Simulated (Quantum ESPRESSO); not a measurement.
```yaml
crystal:
  lattice:
    - [0.00000, 4.19603, 4.19603]
    - [4.19603, 0.00000, 4.19603]
    - [4.19603, 4.19603, 0.00000]
  atoms:
    - { symbol: Cs, position: [0.75000, 0.75000, 0.75000] }
    - { symbol: Li, position: [0.50000, 0.50000, 0.50000] }
    - { symbol: Mo, position: [0.25000, 0.25000, 0.25000] }
    - { symbol: O, position: [0.88637, 0.37121, 0.37121] }
    - { symbol: O, position: [0.37121, 0.37121, 0.88637] }
    - { symbol: O, position: [0.37121, 0.88637, 0.37121] }
    - { symbol: O, position: [0.37121, 0.37121, 0.37121] }
```
The cell comes from the Materials Project (a computed structure). It is CsLiMoO4 in F-43m; whether this form has been observed was not checked. Stability against distortions was not tested. Forces on the atoms reach 0.19 eV/Å at this level. The run has no spin polarisation.

A lattice sum over point charges, one formal value an element (Cs +1, Li +1, Mo +6, O -2), with no Sternheimer factor, costs far less than a self-consistent run. Taken along the main axis of each site's self-consistent tensor, it gives:

```json
[
 {"site": "O (atoms 4, 5, 6, 7)", "V along that axis, point charges (a.u.)": "0.305"}
]
```

**Question.** How do the values of a PBE PAW density (pw.x of a modified build of Quantum ESPRESSO, JTH datasets) with the all-electron reconstruction of Petrilli and co-workers compare?

**Answer.** 
```tsv
site	Vzz, PAW (a.u.)	PAW over point charges
O	0.079	0.3
```
  Cores are frozen. Against all-electron runs on small test molecules, this scheme's |Vzz| missed by −2 to +6 % on O.
